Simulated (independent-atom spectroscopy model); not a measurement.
**X-ray reflectivity of GaN / WO₃ / Sc / SiO₂**

Calculated: specular X-ray reflectivity by Parratt recursion with Névot-Croce roughness and Henke factors; no beam divergence or background; θ is the grazing angle of incidence, not 2θ. Photon energy 10000 eV; layers from the top.

```
layer  density (g/cm³)  thickness (nm)  roughness of its top (nm)
  GaN             5.82            54.4                       0.42
  WO₃             6.62            9.29                       0.73
   Sc             2.68            1.99                       0.25
 SiO₂              2.2       substrate                       0.12
```

```tsv
θ (°)	log₁₀ R
0.06	0.00
0.07	0.00
0.08	0.00
0.09	-0.01
0.1	-0.01
0.11	-0.01
0.12	-0.01
0.13	-0.01
0.14	-0.01
0.15	-0.01
0.16	-0.01
0.17	-0.01
0.18	-0.01
0.19	-0.01
0.2	-0.02
0.21	-0.02
0.22	-0.02
0.23	-0.03
0.24	-0.03
0.25	-0.05
0.26	-0.22
0.27	-0.33
0.28	-1.17
0.29	-0.61
0.3	-0.85
0.31	-1.60
0.32	-0.91
0.33	-1.04
0.34	-1.90
0.35	-1.42
0.36	-1.19
0.37	-1.48
0.38	-2.20
0.39	-1.67
0.4	-1.46
0.41	-1.69
0.42	-2.34
0.43	-2.04
0.44	-1.71
0.45	-1.78
0.46	-2.26
0.47	-2.59
0.48	-2.04
0.49	-1.89
0.5	-2.09
0.51	-2.73
0.52	-2.65
0.53	-2.16
0.54	-2.08
0.55	-2.33
```

The reflectivity stays below one half from 0.27° on. Away from its ends the grid shows 7 minima deeper than 0.02 in log₁₀ R, and log₁₀ R is -2.3 at 0.55°.
